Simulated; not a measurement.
Al2Au (MoSi2 or CaC2 type), relaxed with PBEsol (plane waves, PAW): a = 3.6156 Å, b = 3.6156 Å, c = 7.6641 Å, α = 90.00°, β = 90.00°, γ = 90.00°.

```
Item                  Result
--------------------  ------
ΔH_f (eV/atom)         -0.21
B₀ by P(V) fit (GPa)     101
```

Task: The same phase is relaxed and computed with r²SCAN in the same code. What are the cell and these values now?

Result: a = 3.6364 Å, b = 3.6364 Å, c = 7.6544 Å, α = 90.00°, β = 90.00°, γ = 90.00°.

ΔH_f (eV/atom): -0.18
B₀ by P(V) fit (GPa): 95.9

Constructed cells (a structure type filled with these elements, in neither database checked): Al2Au, MoSi2 or CaC2 type. All cells were relaxed under the symmetry of their starts (and spin orders); stability against distortions was not tested throughout. Spin–orbit coupling is left out wherever it is not named.

Potentials: the earlier of the program's two PAW sets. The files were generated under PBE; for other functionals the program regenerates the frozen cores, and for LDA and PBEsol the local potential too.

The program is a plane-wave DFT code.

Formation energies count from the lowest solids of the elements computed at the same level, not from gases.
